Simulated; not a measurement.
## Settings compared: AgSe$_{2}$Br

The command:

```bash
dft run input.yaml --threads 1 --pin off --max-ram 2560MiB --backend cpu --events-out ev --progress --plain --runs-dir out
```

input.yaml:

```yaml
crystal:
  lattice:
    - [0.0, 6.165702, 0.0]
    - [6.165702, 0.0, 0.0]
    - [3.082851, 3.082851, -5.890412]
  atoms:
    - { symbol: Se, position: [0.375, 0.385, 0.75] }
    - { symbol: Se, position: [0.615, 0.125, 0.25] }
    - { symbol: Se, position: [0.875, 0.865, 0.75] }
    - { symbol: Se, position: [0.135, 0.625, 0.25] }
    - { symbol: Ag, position: [0.0, 0.0, 0.0] }
    - { symbol: Ag, position: [0.75, 0.25, 0.5] }
    - { symbol: Br, position: [0.5, 0.5, 0.0] }
    - { symbol: Br, position: [0.25, 0.75, 0.5] }
  symmetry: { tolerance: 0.0003 }
kpoints:
  mp_grid: { grid: [4, 4, 4], shift: [0, 0, 0] }
magnetization:
  spin_polarized: false
scf:
  occupations: { method: gaussian, width: 0.0106 }
hamiltonian:
  pseudopotentials: { kind: paw }
  xc: lda
basis:
  ecutwfc: 420
output:
  forces: true
  stress: true
  eigenvalues: true
```

Origin of the cell: a known structure type with other elements, at an estimated volume, so it need not be a known compound.

Output of this run (shortened):

```
Pseudopotentials: kind: paw
Pseudopotential: Se, paw, valence charge 16, recommended cutoff 420 eV (normal), Se.paw
Pseudopotential: Ag, paw, valence charge 19, recommended cutoff 420 eV (normal), Ag.paw
Pseudopotential: Br, paw, valence charge 7, recommended cutoff 420 eV (normal), Br.paw
Functional definition: SPW92
  exchange = slater_x
  correlation = pw_c
Crystal: 8 atoms, lattice volume = 223.929 Å³
Basis set: ecut = 420 eV, 4371 PW (Γ)
Bands: 70, of which v1, the nominal top of the filled ones, is band 58 counted from 1 (57 counted from 0)
Symmetry: 8 space group operations
Space group: I-42d (ITA 122), of the structure as read, at distance tolerance 1.8e-3 Å
k-points: 13 of 64 (time reversal used)
[… 8 lines left out …]
Initial density: superposition of atomic densities (neutral atoms: chi_scale 0, normalization atom), corrected by the library's trained network
Functional: x = slater, c = lda
SCF iter   1: F=—  HF=-41832.301196 eV  Δρ=7.38e-3  dr2=1.05e-1  defer=2
SCF iter   2: F=—  HF=-41832.286238 eV  Δρ=3.81e-3  dr2=2.42e-2  defer=96
SCF iter   3: F=—  HF=-41832.277819 eV  Δρ=1.28e-3  dr2=6.13e-3  defer=57
SCF iter   4: F=—  HF=-41832.277014 eV  Δρ=6.52e-4  dr2=2.65e-3  defer=57
SCF iter   5: F=—  HF=-41832.276814 eV  Δρ=5.39e-4  dr2=1.63e-3  defer=96
[… 2 lines left out …]
SCF iter   8: F=—  HF=-41832.276421 eV  Δρ=6.33e-5  dr2=1.45e-5  defer=96
SCF iter   9: F=—  HF=-41832.276307 eV  Δρ=3.52e-5  dr2=5.68e-6  defer=96
SCF iter  10: F=—  HF=-41832.276307 eV  Δρ=3.32e-5  dr2=4.41e-6  defer=96
SCF iter  11: F=—  HF=-41832.276306 eV  Δρ=1.67e-5  dr2=1.00e-6  defer=96
SCF iter  12: F=-41832.276306 eV  HF=-41832.276306 eV  Δρ=2.74e-6  dr2=1.79e-8
SCF 1 converged in 12 iterations: F = -41832.276306 eV  dr2 = 1.79e-8
SCF converged after 12 iterations
Free energy (F): -41832.276306 eV
Harris-Foulkes:  -41832.276306 eV  (|F-HF|=1.20e-8)
Internal energy: -41832.274560 eV  (E = F + TS)
E sigma→0 (E₀):  -41832.275433 eV
Entropy (-TS):   -0.001746 eV (-0.218 meV/atom)
Fermi energy:    6.351223 eV
--- Per-component energies (eV) ---
  E_band       = -2533.304108
  E_kinetic    = 1790.522955
  E_local      = -18450.929439  (includes V_loc(G=0)·N_el)
  E_nonlocal   = -2032.204121
  E_hartree    = 8612.799441
  E_xc         = -1295.431010
  E_vxc        = -1061.769917  (∫ρ·V_xc dr)
  E_paw        = -19174.778689  (= ΣΔE_a)
  E_vpaw       = -4.531303  (= ΣTr[D̂ρ^β])
  E_aug_tail   = -0.002027  (compensation charges beyond the density's cutoff)
  E_ewald      = -11292.983757
  E_core_change = 10.732087  (= ΣΔE_core)
  E_smearing   = -0.001746  (= −TS)
  Σ components = -41832.276306   (vs F -41832.276306, Δ=0.00e0)
--- Forces (eV/Å), atoms counted from 1 ---
  atom   1  Se    -1.094168     0.000000     0.000000
  atom   2  Se    -0.000000     1.094168    -0.000000
  atom   3  Se     1.094168     0.000000    -0.000000
  atom   4  Se    -0.000000    -1.094168     0.000000
  atom   5  Ag    -0.000000    -0.000000     0.000000
  atom   6  Ag    -0.000000    -0.000000     0.000000
  atom   7  Br    -0.000000     0.000000     0.000000
  atom   8  Br    -0.000000    -0.000000     0.000000
  max |Σ_I F_I| component: 2.37e-16 eV/Å
--- Stress (GPa, compression-positive) ---
       -0.377380       0.000000       0.000000
        0.000000      -0.377380      -0.000000
        0.000000      -0.000000       1.753918
  P = ⅓ Tr σ = 0.3331 GPa (3.331 kbar)
```

The same input was run again with these changes:

1. `basis.ecutwfc` 420 → "300 eV"; `crystal.symmetry` { tolerance: 0.0003 } → { detect: false }
2. `hamiltonian.hubbard` default → { sites: [{ species: Ag, l: d, u_eff: 1.0 }], double_counting: amf }; `hamiltonian.xc` lda → rpbe
3. `total_charge` default → 0.5; `scf.max_iter` default → 75

```json
{"run": "base", "end": "converged", "SCF iterations": "12", "P (GPa)": "0.33", "max force component (eV/Å)": "1.094", "moment (μB)": "–", "ΔE(σ→0) (meV/atom)": "0"}
{"run": "1", "end": "converged", "SCF iterations": "13", "P (GPa)": "0.41", "max force component (eV/Å)": "1.078", "moment (μB)": "–", "ΔE(σ→0) (meV/atom)": "52.44"}
{"run": "2", "end": "converged", "SCF iterations": "22", "P (GPa)": "6.77", "max force component (eV/Å)": "0.947", "moment (μB)": "–", "ΔE(σ→0) (meV/atom)": "–"}
{"run": "3", "end": "converged", "SCF iterations": "11", "P (GPa)": "–", "max force component (eV/Å)": "1.009", "moment (μB)": "–", "ΔE(σ→0) (meV/atom)": "–"}
```

Energies are compared only where functional, datasets, charge and starting cell are the same.


Run 1: the cutoff lies below the datasets' advice.
Run 3: charged cell with a uniform background, whose pressure depends on convention.

The base run ran for 10 s on 1 thread of AMD EPYC 9R14 (Zen 4), with other jobs on the host, peak memory 0.54 GiB, from the program's own first density.
